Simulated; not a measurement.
**How far is this InGa3P2 from the hull?**

These are results of an electronic-structure code, DFT PBE, scalar-relativistic, plane waves, PAW, not measurements. Settings: cutoff 420 eV, Γ-centred meshes spaced at most about 0.3 Å⁻¹, and about 0.25 Å⁻¹ or finer for metals (2π included), Gaussian smearing. No spin polarisation.

Energies over the elements count from the elements' standard structures at the same level, with no fitted energy shifts. The references include black phosphorus.

Temperature and zero-point effects are left out. The reference form of P is held partly by dispersion forces, which this level lacks.

The competitors are the elements and 7 reference phases of this chemical system (from databases or known types: GaP, In3Ga, InGa, InGa3, InGaP2, InP, InP3), relaxed at the same level; other known phases may be missing.

The candidate was reached from: LaGa2Rh3 type (P6/mmm).

```yaml
crystal:
  lattice:
    - [6.37258, 0.00000, 0.00000]
    - [-3.18629, 5.51882, 0.00000]
    - [0.00000, 0.00000, 3.59054]
  atoms:
    - { symbol: In, position: [0.00000, 0.00000, 0.00000] }
    - { symbol: Ga, position: [0.00000, 0.50000, 0.50000] }
    - { symbol: Ga, position: [0.50000, 0.50000, 0.50000] }
    - { symbol: Ga, position: [0.50000, 0.00000, 0.50000] }
    - { symbol: P, position: [0.66667, 0.33333, 0.00000] }
    - { symbol: P, position: [0.33333, 0.66667, 0.00000] }
```

Question: Is it stable, and against what?

Answer: Not stable. Its formation energy is 0.111 eV/atom. The lowest competing mixture at this composition is this:

| phase | space group | source | share of atoms | ΔE_f (eV/atom) |
| --- | --- | --- | --- | --- |
| In | - | element | 0.1667 | -0.0017 |
| Ga | - | element | 0.1667 | -0.0013 |
| GaP | F-43m (No. 216) | Materials Project | 0.6667 | -0.432 |

The lowest database cells of In (-0.0017) and Ga (-0.0013) lie slightly below the reference, hence the non-zero entries.

The mixture lies at -0.289 eV/atom, and the candidate lies 0.40 eV/atom above it. The candidate matches no cell in the subsets of the Crystallography Open Database and the Materials Project at hand. The margin is far too high for a likely synthesis.
